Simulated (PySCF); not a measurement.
A molecule has these computed properties:

mean static polarisability (r2SCAN/def2-TZVPD, PySCF; gas phase, geometry r2SCAN-D4/def2-SVP): 39.4 bohr³
mean static polarisability (PBE/def2-TZVPD, PySCF; gas phase, geometry r2SCAN-D4/def2-SVP): 41.5 bohr³
dipole moment (PBE/def2-TZVPD, PySCF; gas phase, geometry r2SCAN-D4/def2-SVP): 3.07 D
mean static polarisability (B3LYP/def2-TZVPD, PySCF; gas phase, geometry B3LYP-D3(BJ)/def2-SVP): 39.5 bohr³
dipole moment (r2SCAN/def2-TZVPD, PySCF; gas phase, geometry r2SCAN-D4/def2-SVP): 3.20 D
dipole moment (B3LYP/def2-TZVPD, PySCF; gas phase, geometry B3LYP-D3(BJ)/def2-SVP): 3.29 D

**Question.** Which substance is it?
A. CH4Sn (SMILES [CH3][SnH])
B. CHF (SMILES [CH]F)
C. BrSn (SMILES [Br][Sn], multiplicity 2)
D. F3Sn (SMILES [F][Sn]([F])[F], multiplicity 2)

**Answer.** D, F3Sn (SMILES [F][Sn]([F])[F], multiplicity 2). The others differ: BrSn (SMILES [Br][Sn], multiplicity 2) has dipole moment 2.43 D (PBE/def2-TZVPD, PySCF; gas phase, geometry B3LYP-D3(BJ)/def2-TZVP) and dipole moment 2.68 D (B3LYP/def2-TZVPD, PySCF; gas phase, geometry B3LYP-D3(BJ)/def2-TZVP); CHF (SMILES [CH]F) has mean static polarisability 17.3 bohr³ (PBE/def2-TZVPD, PySCF; gas phase, geometry B3LYP-D3(BJ)/def2-TZVPD) and mean static polarisability 16.6 bohr³ (r2SCAN/def2-TZVPD, PySCF; gas phase, geometry B3LYP-D3(BJ)/def2-TZVPD); CH4Sn (SMILES [CH3][SnH]) has dipole moment 0.62 D (B3LYP/def2-TZVPD, PySCF; gas phase, geometry r2SCAN-D4/def2-TZVP) and dipole moment 0.60 D (PBE/def2-TZVPD, PySCF; gas phase, geometry r2SCAN-D4/def2-TZVP).
